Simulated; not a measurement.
Input:

Input:
```yaml
crystal:
  lattice:
    - [3.6872477661, 0.0, 0.0]
    - [-1.843623883, 3.1932502355, 0.0]
    - [0.0, 0.0, 46.0]
  periodic: [true, true, false]
  atoms:
    - { symbol: As, position: [0.3333333333, 0.6666666667, 0.3920492293] }
    - { symbol: Si, position: [0.6666666667, 0.3333333333, 0.415593455] }
    - { symbol: As, position: [0.6666666667, 0.3333333333, 0.4666789184] }
    - { symbol: Ta, position: [0.0, 0.0, 0.5] }
    - { symbol: As, position: [0.6666666667, 0.3333333333, 0.5333210816] }
    - { symbol: Si, position: [0.6666666667, 0.3333333333, 0.584406545] }
    - { symbol: As, position: [0.3333333333, 0.6666666667, 0.6079507707] }
kpoints:
  mp_grid: { grid: [18, 18, 1] }
hamiltonian:
  xc: pbe
  pseudopotentials: { kind: paw }
scf:
  occupations: { method: fermi_dirac, width: 0.1 }
phonons:
  method: dfpt
  response_accuracy: low
  eigenvectors: true
  rigid_motions: translations
```

Output (shortened):

```
zone centre: on kpoints.mp_grid the ground state, and the responses unless they are solved on pairs of k-points, stand on 91 of the mesh's 324 k-points, …
Pseudopotentials: kind: paw
Pseudopotential: As, paw, valence charge 15
Pseudopotential: Si, paw, valence charge 4
Pseudopotential: Ta, paw, valence charge 13
Functional definition: PBE
Crystal: 7 atoms, lattice volume = 541.618 Å³
Basis set: ecut = 420 eV, 10581 PW (Γ), exchange–correlation on 50×50×640 points (8 copies of the dense FFT grid, shifted against one another)
Bands: 49, of which v1, the nominal top of the filled ones, is band 41 counted from 1 (40 counted from 0)
Symmetry: 12 space group operations
k-points: 91 of 324 (irreducible under 2 space group operations, time reversal used)
Initial wavefunctions: pseudopotential atomic-orbital guess
Eigensolver: davidson
Functional: x = pbe(κ = 0.804, μ = 0.2195149727645171), c = pbe(β = 0.06672455060314922)
SCF iter   1: F=—  HF=-30629.363134 eV  |F-HF|=—  |Δ(HF+E_count)|=         —  Δρ=2.22e-3  dr2=9.27e-2  ethr=1.77e-3  ⟨swp⟩=12.5  Hψ=24759  notcnv=0
all-band conjugate gradients solve this SCF's bands
preconditioner: auto → LDOS
SCF iter   2: F=—  HF=-30629.349996 eV  |F-HF|=—  |Δ(HF+E_count)|=   1.31e-2  Δρ=1.17e-3  dr2=2.29e-2  ethr=1.14e-4  ⟨swp⟩=3.5  Hψ=10773  notcnv=0  defer=51
SCF iter   3: F=—  HF=-30629.346989 eV  |F-HF|=—  |Δ(HF+E_count)|=   3.01e-3  Δρ=2.40e-4  dr2=9.46e-4  ethr=2.83e-5  ⟨swp⟩=3.0  Hψ=7566  notcnv=0  defer=51
SCF iter   4: F=—  HF=-30629.346905 eV  |F-HF|=—  |Δ(HF+E_count)|=   8.46e-5  Δρ=7.88e-5  dr2=1.70e-4  ethr=1.17e-6  ⟨swp⟩=3.1  Hψ=7314  notcnv=0  defer=51
SCF iter   5: F=—  HF=-30629.346894 eV  |F-HF|=—  |Δ(HF+E_count)|=   1.10e-5  Δρ=3.45e-5  dr2=2.41e-5  ethr=2.10e-7  ⟨swp⟩=3.1  Hψ=6801  notcnv=0  defer=51
SCF iter   6: F=—  HF=-30629.346897 eV  |F-HF|=—  |Δ(HF+E_count)|=   3.51e-6  Δρ=1.20e-5  dr2=1.46e-6  ethr=2.97e-8  ⟨swp⟩=2.9  Hψ=6716  notcnv=0  defer=51
SCF iter   7: F=—  HF=-30629.346953 eV  |F-HF|=—  |Δ(HF+E_count)|=   5.60e-5  Δρ=3.65e-6  dr2=1.59e-7  ethr=1.80e-9  ⟨swp⟩=3.6  Hψ=9925  notcnv=0  defer=41
SCF iter   8: F=—  HF=-30629.346953 eV  |F-HF|=—  |Δ(HF+E_count)|=   5.65e-8  Δρ=1.13e-6  dr2=7.99e-9  ethr=1.97e-10  ⟨swp⟩=3.0  Hψ=9192  notcnv=0  defer=41
SCF iter  11: F=-30629.346953 eV  HF=-30629.346953 eV  |F-HF|=4.95e-10  |Δ(HF+E_count)|=   1.98e-9  Δρ=3.49e-8  dr2=4.85e-12  ethr=1.00e-12  ⟨swp⟩=17.2  Hψ=34553  notcnv=0
SCF 1 converged in 11 iterations: F = -30629.346953 eV  dr2 = 4.85e-12
DFPT response loops at Γ: preconditioner auto → none (partly filled bands, converged f_vac=0.703); β = 0.50; Broyden in place of MSR1
SCF converged after 11 iterations
Free energy (F): -30629.346953 eV
Harris-Foulkes:  -30629.346953 eV  (|F-HF|=4.95e-10)
Internal energy: -30629.270250 eV  (E = F + TS)
E sigma→0 (E₀):  -30629.308601 eV
Entropy (-TS):   -0.076703 eV (-10.958 meV/atom)
Fermi energy:    -4.821449 eV
--- Per-component energies (eV) ---
  E_band       = -2312.907692
  E_kinetic    = 858.459494
  E_local      = -389901.130756  (includes V_loc(G=0)·N_el)
  E_nonlocal   = -2616.576637
  E_hartree    = 194575.543593
  E_xc         = -645.212588
  E_vxc        = -613.912582  (∫ρ·V_xc dr)
  E_paw        = -16763.319406  (= ΣΔE_a)
  E_vpaw       = 809.165617  (= ΣTr[D̂ρ^β])
  E_aug_tail   = 0.000198  (compensation charges beyond the density's cutoff)
  E_ewald      = 183862.965852
  E_smearing   = -0.076703  (= −TS)
  E_closure    = 0.000000  (closes the sum)
  Σ components = -30629.346953   (vs F -30629.346953, Δ=0.00e0)
  [band-id]    e_kinetic+e_local+e_nonlocal+2·e_hartree+e_vxc+e_vpaw+e_augmentation_tail = -2312.907481   (vs E_band -2312.907692, Δ=2.12e-4)
--- Band table (eV; the first three rows and the last of 91) ---
  k-point 0: bands = ["-72.8095", "-40.2082", "-40.2082", "-40.2082", "-40.2082", "-40.1597", "-40.1597", "-40.1597", "-40.1597", "-40.1441", "-40.1441", "-39.8721", "-39.8721", "-39.8482", "-39.8375", "-39.8149", "-39.8149", "-39.7694", "-39.7694", "-39.7540", "-39.7540", "-39.2577", "-39.2577", "-39.2157", "-18.1404", "-18.0582", "-16.9630", "-15.5955", "-11.7644", "-10.1509", "-8.0376", "-6.7899", "-6.7899", "-5.9324", "-5.8983", "-5.8983", "-5.7595", "-5.7595", "-5.2981", "-5.2981", "-4.5152", "-2.9819", "-2.9124", "-2.0755", "-2.0755", "-2.0281", "-2.0281", "-1.2740", "-0.7820"]
  k-point 1: bands = ["-72.8094", "-40.2082", "-40.2082", "-40.2081", "-40.2081", "-40.1598", "-40.1598", "-40.1597", "-40.1597", "-40.1440", "-40.1440", "-39.8726", "-39.8714", "-39.8480", "-39.8376", "-39.8158", "-39.8149", "-39.7692", "-39.7689", "-39.7546", "-39.7538", "-39.2621", "-39.2584", "-39.2134", "-18.1033", "-18.0214", "-16.9279", "-15.5797", "-11.7387", "-10.1471", "-8.0174", "-6.9246", "-6.7618", "-6.2524", "-6.1248", "-5.9846", "-5.9667", "-5.8363", "-5.3597", "-5.3530", "-4.4928", "-2.6735", "-2.6638", "-2.1319", "-2.0980", "-2.0096", "-1.9392 (-1.9392°)", "-1.1912", "-0.8627"]
  k-point 2: bands = ["-72.8092", "-40.2082", "-40.2082", "-40.2077", "-40.2077", "-40.1599", "-40.1599", "-40.1598", "-40.1598", "-40.1438", "-40.1438", "-39.8737", "-39.8693", "-39.8475", "-39.8379", "-39.8182", "-39.8150", "-39.7686", "-39.7677", "-39.7562", "-39.7535", "-39.2746", "-39.2603", "-39.2070", "-17.9930", "-17.9117", "-16.8252", "-15.5335", "-11.6679", "-10.1465", "-7.9902", "-7.3079", "-7.0089", "-6.7995", "-6.6907", "-6.2063", "-6.0750", "-6.0221", "-5.5114", "-5.5056", "-4.5278", "-2.6334", "-2.5236", "-1.9046", "-1.8893", "-1.8859", "-1.7127 (-1.7127°)", "-1.0244", "-0.8602"]
  k-point 90: bands = ["-72.8065", "-40.2074", "-40.2074", "-40.2050", "-40.2050", "-40.1610", "-40.1610", "-40.1603", "-40.1603", "-40.1418", "-40.1418", "-39.8928", "-39.8558", "-39.8511", "-39.8303", "-39.8270", "-39.8158", "-39.7650", "-39.7566", "-39.7543", "-39.7512", "-39.3954", "-39.2965", "-39.1463", "-16.2505", "-16.1404", "-15.6041", "-15.1026", "-12.4056", "-12.0809", "-9.5445", "-9.2953", "-9.1483", "-8.6827", "-8.4235", "-8.0397", "-7.1355", "-6.6441", "-6.4882", "-6.2851", "-4.6402", "-3.2712", "-2.4287", "-2.3854", "-1.8642", "-1.6539", "-1.4910", "-1.1188", "-0.1378"]
  ° read free of the cell's end (the report's vacuum.weakly_bound_levels)
  band table: 49 of 49 bands, residual norms ≤ 1.0e-3 eV
--- Phonons (Γ-DFPT): 8 representative perturbations + reference, on 91 of 324 k-points (Σ response iterations 36) ---
  k mesh reduced under 2 symmetry operations, with k and −k counted as one. Each operation leaves every solved perturbation unchanged …
  ASR residual: 4.662e-4 → 0.000e0 eV/Å²; symmetrization residual: 2.080e-4 eV/Å²
  ASR residual per site (eV/Å²): 1.78e-4 4.10e-4 6.27e-5 4.66e-4 6.27e-5 4.10e-4 1.78e-4
  Γ frequencies (cm⁻¹): 0.00 0.00 0.00 42.79 42.79 59.61 59.61 103.54 139.80 142.38 142.38 215.46 215.46 251.83 253.86 366.42 366.42 367.66 367.66 445.94 446.72
  non-analytic LO–TO correction: not included (Born effective charges unavailable; polar crystals: no LO–TO splitting at Γ)
```

Cost: about 22 core-minutes (a rough figure) on shared cores.

Space group P-6m2 (MA2Z4 (prismatic core, outer Z over the empty site)-type). The layer was typed in or built on a layer type; whether it exists free-standing was not checked. The PBE relaxation kept the symmetry of its start; whether a distortion lowers the energy is not shown. The run is not spin-polarised. As this level gives no gap, phonon frequencies hold no LO–TO term and depend on the k-mesh and smearing (Fermi–Dirac, 0.1 eV here). Scalar-relativistic: spin–orbit coupling is off unless named, which matters more the heavier the elements.

Potentials: the later of the program's two PAW sets.

The program is a plane-wave DFT code.
